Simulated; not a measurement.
GaN:
```
CELL_PARAMETERS angstrom
      0.00000     2.10976     2.10976
      2.10976     0.00000     2.10976
      2.10976     2.10976     0.00000
ATOMIC_POSITIONS crystal
  Ga 0.00000 0.00000 0.00000
  N  0.50000 0.50000 0.50000
```

x, y and z are the axes in which the lattice vectors are written.

**Question.** Give the high-frequency dielectric tensor and the Born effective charge tensors of the independent atoms from DFPT, plane-wave PAW PBEsol.

**Answer.** 
ε∞:
```
8.22  0.00  0.00
0.00  8.22  0.00
0.00  0.00  8.22
```
Z* of atom 1 (Ga), rows: field, columns: displacement, in e:
```
3.58  0.00  0.00
0.00  3.58  0.00
0.00  0.00  3.58
```
Z* of atom 2 (N), rows: field, columns: displacement, in e:
```
-3.58   0.00   0.00
 0.00  -3.58   0.00
 0.00   0.00  -3.58
```

Space group Fm-3m (rock salt). This is a known high-pressure phase of the composition, computed here at zero pressure and temperature. Symmetry was held in the PBEsol relaxation; its stability against distortions is not shown here. Scalar-relativistic: spin–orbit coupling is off unless named, which matters more the heavier the elements.

Potentials: the later of the program's two PAW sets.
